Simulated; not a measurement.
MgTe:
```yaml
crystal:
  lattice:
    - [3.71285, 0.00000, 0.00000]
    - [0.00000, 3.71285, 0.00000]
    - [0.00000, 0.00000, 3.71285]
  atoms:
    - { symbol: Mg, position: [0.00000, 0.00000, 0.00000] }
    - { symbol: Te, position: [0.50000, 0.50000, 0.50000] }
```

This is the PBE-relaxed structure.

All from PBE (plane waves, PAW), unless another level is named. Estimate the electronic character.

metallic (no gap).

And the formation energy from the elements (no fitted shifts)?

-0.34 eV/atom.

And the density of states at the Fermi level?

0.57 states/eV per atom (mean over ±0.08 eV).

And the gap with spin–orbit coupling?

none (metallic).

Space group Pm-3m (CsCl type). A made-up cell: these elements were put on the sites of a structure type; neither database checked (COD, Materials Project) lists it. COD files the formula under space group No. 186, so this cell is another polymorph or a model. Whether it is the stable phase at ambient conditions was not checked. Symmetry was held in the PBE relaxation. At this level the phase is dynamically unstable (imaginary phonons). The references are the lowest solids computed at this level, not always the standard phases. Scalar-relativistic: spin–orbit coupling is off unless named, which matters more the heavier the elements.

Potentials: the later of the program's two PAW sets.
